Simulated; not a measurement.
MgSe (rock salt, space group No. 225) at seven volumes, PBEsol (plane waves, PAW), scaled uniformly. One row is withheld.

| V (Å³/atom) | P (GPa) |
|---|---|
| 18.408 | 7.42 |
| 19.015 | 4.56 |
| 19.622 | 2.11 |
| 20.229 | 0.01 |
| 20.836 | -1.80 |
| 21.443 | -3.34 |
| 22.049 | ? |

Task: Fit the shown pressures and predict the withheld one.

Result: P = (3/2)B₀(x^(7/2) − x^(5/2))[1 + (3/4)(B′ − 4)(x − 1)] with x = (V₀/V)^(2/3). Least squares on the six rows gives V₀ = 20.232 Å³/atom, B₀ = 64.7 GPa, B′ = 4.09. At V = 22.049, x = 0.9443 and P = -4.67 GPa. The run itself gave -4.67 GPa.

Space group Fm-3m (rock salt). The PBEsol relaxation kept the symmetry of its start.

Potentials: the later of the program's two PAW sets.
